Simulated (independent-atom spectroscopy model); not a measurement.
X-ray reflectivity of Be / LiNbO₃ / Si

Model calculation of the specular X-ray reflectivity by Parratt recursion with Névot-Croce roughness and Henke factors; no beam divergence or background; θ is the grazing angle of incidence, not 2θ. Photon energy 8047.8 eV; layers from the top.

```tsv
layer	density (g/cm³)	thickness (nm)	roughness of its top (nm)
Be	1.71	3.92	0.95
LiNbO₃	4.46	11.5	0.98
Si	2.33	substrate	0.27
```

```tsv
θ (°)	log₁₀ R
0.1	-0.01
0.15	-0.01
0.2	-0.02
0.25	-0.13
0.3	-0.39
0.35	-0.89
0.4	-1.71
0.45	-3.46
0.5	-2.99
0.55	-2.70
0.6	-2.74
0.65	-2.85
0.7	-2.98
0.75	-3.24
0.8	-3.80
0.85	-5.68
0.9	-4.05
0.95	-3.62
1	-3.54
1.05	-3.68
1.1	-4.04
1.15	-4.81
1.2	-5.26
1.25	-4.55
1.3	-4.35
1.35	-4.38
1.4	-4.58
1.45	-4.87
1.5	-5.08
1.55	-5.09
1.6	-5.06
1.65	-5.09
1.7	-5.14
1.75	-5.20
1.8	-5.26
1.85	-5.32
1.9	-5.42
1.95	-5.51
2	-5.57
2.05	-5.59
2.1	-5.61
2.15	-5.66
2.2	-5.73
2.25	-5.81
2.3	-5.87
2.35	-5.92
2.4	-5.96
2.45	-6.00
2.5	-6.06
2.55	-6.11
2.6	-6.17
2.65	-6.22
2.7	-6.26
2.75	-6.31
2.8	-6.36
2.85	-6.41
2.9	-6.46
2.95	-6.51
3	-6.56
3.05	-6.60
```

The reflectivity stays below one half from 0.3° on. Away from its ends the grid shows 4 minima deeper than 0.02 in log₁₀ R, and log₁₀ R is -6.6 at 3.05°.
